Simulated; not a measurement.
**PaPdGe (BaPtSb-type structure)**

Level of theory: DFT, PBEsol, scalar-relativistic, collinear spin; plane waves to 420 eV with PAW datasets, Γ-centred 8×8×10 mesh, 0.05 eV Gaussian smearing. The datasets are the program's generated set soft_2.

```
CELL_PARAMETERS angstrom
4.34850 0.00000 0.00000
-2.17425 3.76591 0.00000
0.00000 0.00000 3.51554
ATOMIC_POSITIONS crystal
Pa 0.00000 0.00000 0.00000
Pd 0.66667 0.33333 0.50000
Ge 0.33333 0.66667 0.50000
```

The cell came from substitution into a structure type; whether the compound takes it is for experiment to say.

- Space group: P-6m2 (No. 187)
- Volume: 19.19 Å³/atom
- Band gap: zero (metallic)
- Density of states at the Fermi level: about 0.9 states/(eV·atom)
- Magnetic state: non-magnetic (the starting moments died out)
- Site spin moments: none
- f electrons (orthogonalised atomic orbitals): Pa 1.70
- Formation energy from the elements (0 K, uncorrected): -0.70 eV/atom

The calculation's cell holds 45 valence electrons, an odd number. Without magnetic order each band takes two, so one stays part-filled and the crystal must be a metal. (Only strong correlation, outside this picture, could make a Mott insulator of it.)

Spin–orbit coupling, which matters for such heavy elements, is left out. The starting moments died out; a magnetic state reached from other starts isn't excluded.

Cost: a run of the calculation behind this (3 atoms in its input, 2 SCF iterations) took 37 s of wall time on 4 threads (processor not recorded). The program was a development build.
